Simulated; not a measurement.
Phonons of a relaxed structure of SnS by density-functional perturbation theory (low response-accuracy setting, no LO–TO term) at Γ and zone-boundary points with q components 0 or ½ of the primitive reciprocal vectors. These are PBEsol (plane waves to 420 eV, PAW, scalar-relativistic) values and carry that method's errors. Γ-centred k-mesh 8×8×8, Fermi–Dirac smearing 0.05 eV. The values are rounded to 5 cm⁻¹; in metals and narrow-gap cells they move by 10 % and more with mesh and smearing.

```xyz
2
Lattice="0.0000 2.8719 2.8719 2.8719 0.0000 2.8719 2.8719 2.8719 0.0000" Properties=species:S:1:pos:R:3 pbc="T T T"
S      0.0000     0.0000     0.0000
Sn     2.8719     2.8719     2.8719
```

Space group Fm-3m (No. 225), rock salt type.

Problem. Are there soft modes? Where, and how strong?

Solution. No instability shows at these points (nothing beyond 15i cm⁻¹, the threshold used here). Other wavevectors were not sampled, so this does not prove stability.

Problem. Give the phonon wavenumbers.

Solution. 
```csv
q,wavenumbers (cm⁻¹; i marks imaginary)
Γ,"0 (×3), 50 (×3)"
"L (½, 0, 0)","70 (×2), 140, 200 (×2), 220"
"X (½, ½, 0)","50 (×3), 80 (×2), 110"
```

No spin polarisation in the result.

The first start was generated by placing the elements on the sites of a structure type. A measured structure of SnS has the same space group, Fm-3m (No. 225); the sites were not compared with it. Another known form has space group No. 62.
